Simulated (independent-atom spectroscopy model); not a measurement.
## X-ray fluorescence of BaH₂Cl₂O

Material: BaH₂Cl₂O, density 3.191 g/cm³ (from a DFT-relaxed cell). Calculated with the Sherman equation for a thick sample under monochromatic light: primary fluorescence only, ideal detector. Only a fixed set of main lines is modelled (Kα, Kβ; from Sc Lℓ, Lη, Lα, Lβ1-4,6,15, Lγ1-3; from Gd Mα and Mβ, which are rough), and Siegbahn partners within 80 eV are merged at their weighted mean. Lines under 1 keV or 0.3 % are left out.

Input settings:

```yaml
task: "xrf"
elements: ["Ba", "H", "Cl", "O"]
counts: [1, 2, 2, 1]
density: 3.191   # g/cm^3
photon_energy: 22.163   # keV
incidence_angle: 45   # deg
take_off_angle: 45   # deg
```

Conditions: 22.163 keV photons, incidence 45°, take-off 45° from the surface.

| energy (keV) | assignment | relative intensity | depth (μm) |
| --- | --- | --- | --- |
| 2.622 | Cl Kα1,2 | 15.2 | 2.6 |
| 2.816 | Cl Kβ1,3 | 1.5 | 3.1 |
| 3.954 | Ba Lℓ | 2.8 | 4.3 |
| 4.331 | Ba Lη | 1.5 | 5.4 |
| 4.465 | Ba Lα1,2 | 100.0 | 5.8 |
| 4.827 | Ba Lβ1 | 72.5 | 7.1 |
| 4.897 | Ba Lβ3,4 | 51.1 | 7.3 |
| 4.994 | Ba Lβ6 | 1.1 | 7.7 |
| 5.157 | Ba Lβ2,15 | 22.5 | 8.3 |
| 5.531 | Ba Lγ1 | 8.4 | 5.1 |
| 5.804 | Ba Lγ2,3 | 7.2 | 4.5 |

The depth is the 1/e sampling depth of each line in this geometry.

Q: How do the shares of the listed intensity compare with the atomic fractions?

A: Ba: 94.1 % of the intensity, 16.7 % of the atoms; Cl: 5.9 % of the intensity, 33.3 % of the atoms. Excitation, fluorescence yield and absorption in the matrix differ from line to line. No peak is listed for H, O (not excited, outside the range or under the cut).
